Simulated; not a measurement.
A starting guess for Mg:

```xyz
2
Lattice="3.2093 0.0000 0.0000 -1.6046 2.7793 0.0000 0.0000 0.0000 5.2106" Properties=species:S:1:pos:R:3 pbc="T T T"
Mg     0.0000     1.8529     1.3027
Mg     1.6046     0.9264     3.9080
```

Task: What pressure does DFT-LDA with PAW potentials find here?

Result: -2.5 GPa.

Task: Cell and atoms are relaxed under the start's symmetry. What changes?

Result: The volume shrinks by 7.1 % and the energy changes by -15 meV/atom; space group P6_3/mmc. Structure at the end of this first relaxation, on a coarse k-mesh:
```xyz
2
Lattice="3.1494 0.0000 0.0000 -1.5747 2.7275 0.0000 0.0000 0.0000 5.0284" Properties=species:S:1:pos:R:3 pbc="T T T"
Mg     0.0000     1.8183     1.2571
Mg     1.5747     0.9092     3.7713
```

The LDA relaxation kept the symmetry of its start.

Potentials: the later of the program's two PAW sets.
